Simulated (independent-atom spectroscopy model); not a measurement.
**X-ray reflectivity of LiNbO₃ / CuO / SiO₂**

Calculated: specular X-ray reflectivity by Parratt recursion with Névot-Croce roughness and Henke factors; no beam divergence or background; θ is the grazing angle of incidence, not 2θ. Photon energy 6930.3 eV; layers from the top.

| layer | density (g/cm³) | thickness (nm) | roughness of its top (nm) |
| --- | --- | --- | --- |
| LiNbO₃ | 4.56 | 1.79 | 0.51 |
| CuO | 5.72 | 13.7 | 0.47 |
| SiO₂ | 2.2 | substrate | 0.55 |

```tsv
θ (°)	log₁₀ R
0.1	-0.01
0.15	-0.01
0.2	-0.02
0.25	-0.03
0.3	-0.06
0.35	-0.12
0.4	-0.31
0.45	-0.85
0.5	-2.18
0.55	-1.78
0.6	-1.57
0.65	-1.72
0.7	-2.15
0.75	-3.08
0.8	-3.17
0.85	-2.62
0.9	-2.52
0.95	-2.68
1	-3.10
1.05	-4.11
1.1	-4.03
1.15	-3.40
1.2	-3.26
1.25	-3.37
1.3	-3.74
1.35	-4.65
1.4	-4.85
1.45	-4.05
1.5	-3.85
1.55	-3.90
1.6	-4.19
1.65	-4.89
1.7	-5.60
1.75	-4.62
1.8	-4.33
1.85	-4.31
1.9	-4.50
1.95	-4.96
2	-5.77
2.05	-5.24
```

The reflectivity stays below one half from 0.4° on. Away from its ends the grid shows 6 minima deeper than 0.02 in log₁₀ R, and log₁₀ R is -5.2 at 2.05°.
